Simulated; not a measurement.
Phonons of a relaxed structure of Pd by density-functional perturbation theory (low response-accuracy setting, no LO–TO term) at Γ and zone-boundary points with q components 0 or ½ of the primitive reciprocal vectors. Calculation: PBE (plane waves to 420 eV, PAW, scalar-relativistic). Γ-centred k-mesh 20×20×20, Fermi–Dirac smearing 0.05 eV. The values are rounded to 5 cm⁻¹; in metals and narrow-gap cells they move by 10 % and more with mesh and smearing.

```
Pd
1.0
    0.00000     1.97138     1.97138
    1.97138     0.00000     1.97138
    1.97138     1.97138     0.00000
Pd
1
Direct
  0.50000   0.50000   0.50000
```

Space group Fm-3m (No. 225), fcc (Cu type).

```json
[
 {"q": "Γ", "wavenumbers (cm⁻¹; i marks imaginary)": "0 (×3)"},
 {"q": "L (½, 0, 0)", "wavenumbers (cm⁻¹; i marks imaginary)": "105 (×2), 215"},
 {"q": "X (½, ½, 0)", "wavenumbers (cm⁻¹; i marks imaginary)": "145 (×2), 210"}
]
```

Q: What do these wavenumbers say about the structure?

A: No instability shows at these points (nothing beyond 15i cm⁻¹, the threshold used here). Other wavevectors were not sampled, so this does not prove stability.

No spin polarisation in the result. A magnetic state may lie lower.
